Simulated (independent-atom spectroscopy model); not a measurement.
X-ray reflectivity of Ta / Si

Calculated: specular X-ray reflectivity by Parratt recursion with Névot-Croce roughness and Henke factors; no beam divergence or background; θ is the grazing angle of incidence, not 2θ. Photon energy 8047.8 eV; layers from the top.

| layer | density (g/cm³) | thickness (nm) | roughness of its top (nm) |
| --- | --- | --- | --- |
| Ta | 16.41 | 20.5 | 0.91 |
| Si | 2.33 | substrate | 0.56 |

```
θ (°)  log₁₀ R
  0.1    -0.02
 0.15    -0.02
  0.2    -0.03
 0.25    -0.04
  0.3    -0.06
 0.35    -0.07
  0.4    -0.10
 0.45    -0.15
  0.5    -0.29
 0.55    -1.01
  0.6    -0.91
 0.65    -1.76
  0.7    -1.62
 0.75    -1.54
  0.8    -2.42
 0.85    -2.43
  0.9    -2.03
 0.95    -2.42
    1    -5.07
 1.05    -2.71
  1.1    -2.60
 1.15    -3.16
  1.2    -4.33
 1.25    -3.17
  1.3    -3.14
 1.35    -3.70
  1.4    -4.39
 1.45    -3.65
  1.5    -3.63
 1.55    -4.10
  1.6    -4.60
 1.65    -4.13
  1.7    -4.10
 1.75    -4.45
  1.8    -4.84
 1.85    -4.60
  1.9    -4.56
 1.95    -4.81
    2    -5.11
 2.05    -5.04
  2.1    -5.01
 2.15    -5.18
  2.2    -5.42
 2.25    -5.46
  2.3    -5.45
 2.35    -5.58
  2.4    -5.77
 2.45    -5.86
  2.5    -5.89
 2.55    -5.99
  2.6    -6.15
 2.65    -6.26
  2.7    -6.33
 2.75    -6.42
  2.8    -6.56
 2.85    -6.68
  2.9    -6.77
 2.95    -6.86
    3    -6.98
 3.05    -7.11
```

The reflectivity stays below one half from 0.55° on. Away from its ends the grid shows 9 minima deeper than 0.02 in log₁₀ R, and log₁₀ R is -7.1 at 3.05°.
